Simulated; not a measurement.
Task: Name crystals whose computed values (the unnamed program at the r²SCAN level (PAW)) fall in these windows: gap (eV) 2.5 to 3.4; electron conductivity mass (mₑ) 0.87 to 1.3.

Result: 

```json
[
 {"crystal": "Gd2SO2, P-3m1 (Gd on 2d, O on 2d, S on 1a)", "gap (eV)": "2.97", "electron conductivity mass (mₑ)": "1.1"},
 {"crystal": "KLaGeS4, P2_1 (Pearson symbol mP14)", "gap (eV)": "2.84", "electron conductivity mass (mₑ)": "1.2"}
]
```
Others may fit too.

Caveat: open 4f shells can settle in a state that is not the lowest. Spin orders computed, not proven ground states: Gd2SO2, P-3m1 (Gd on 2d, O on 2d, S on 1a) ferromagnetic. Standing as an ambient phase not checked: Gd2SO2, P-3m1 (Gd on 2d, O on 2d, S on 1a); KLaGeS4, P2_1 (Pearson symbol mP14). All cells were relaxed under the symmetry of their starts (and spin orders); stability against distortions was not tested throughout. No Hubbard U is applied. Scalar-relativistic: spin–orbit coupling is off unless named, which matters more the heavier the elements.

Potentials: the later of the program's two PAW sets.
